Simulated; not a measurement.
Ta2F2N:
```
CELL_PARAMETERS angstrom
      2.83839     0.00000     0.00000
     -1.41919     2.45811     0.00000
      0.00000     0.00000    38.00000
ATOMIC_POSITIONS crystal
  F  0.33333 0.66667 0.42132
  Ta 0.66667 0.33333 0.46121
  N  0.00000 0.00000 0.50000
  Ta 0.33333 0.66667 0.53879
  F  0.66667 0.33333 0.57868
```
Free-standing layer in the xy plane with vacuum along z and no interaction between images.

Relaxed with r²SCAN+D4. Special points in fractions of this cell's reciprocal vectors: Γ (0.000, 0.000, 0.000); M (0.500, 0.000, 0.000); K (0.333, 0.333, 0.000).

Q: List the band energies nearest the Fermi level at these points for the unnamed program at the r²SCAN+D4 level (PAW).

A: In eV from the Fermi level; about four levels below and three above (degenerate sets whole), none deeper than 8.9 eV; points with the same levels are listed once.

```
k                    below           above
-  -----------------------  --------------
Γ  -3.71 -0.45 -0.34 -0.34  1.16 1.16 2.58
M  -6.23 -4.56 -4.40 -2.00  3.08 3.22 3.72
K  -6.87 -6.87 -6.54 -0.59  0.23 0.44 0.44
```

Space group P-3m1 (M2XT2 MXene (fcc sites)-type). The layer was typed in or built on a layer type; whether it exists free-standing was not checked. The r²SCAN+D4 relaxation kept the symmetry of its start; whether a distortion lowers the energy is not shown. The workflow began spin-polarised and lost its moments. Spin–orbit coupling is left out wherever it is not named.

Potentials: the later of the program's two PAW sets.
